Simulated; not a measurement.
TeMo (CsCl type), relaxed with PBEsol (plane waves, PAW): a = b = c = 3.2951 Å, α = β = γ = 90.00°.

```
Property              Result
--------------------  ------
ΔH_f (eV/atom)          0.25
B₀ by P(V) fit (GPa)     174
K_Hill (GPa)             174
G_Hill (GPa)             113
Θ_D (K)                  417
```

Problem. The same phase is relaxed and computed with r²SCAN in the same code. What are the cell and these values now?

Solution. a = 3.322 Å, b = 3.322 Å, c = 3.322 Å, α = 90.00°, β = 90.00°, γ = 90.00°.

- ΔH_f (eV/atom): 0.41
- B₀ by P(V) fit (GPa): 163
- K_Hill (GPa): 163
- G_Hill (GPa): 108
- Θ_D (K): 408

Typed or built starts, not in the databases checked: TeMo, CsCl type. All cells were relaxed under the symmetry of their starts (and spin orders); stability against distortions was not tested throughout. Rows with no word on spin ran without spin polarisation. Scalar-relativistic: spin–orbit coupling is off unless named, which matters more the heavier the elements.

Potentials: the earlier of the program's two PAW sets. The files were generated under PBE; for other functionals the program regenerates the frozen cores, and for LDA and PBEsol the local potential too.

The program is a plane-wave DFT code.

Formation energies count from the lowest solids of the elements computed at the same level, not from gases.
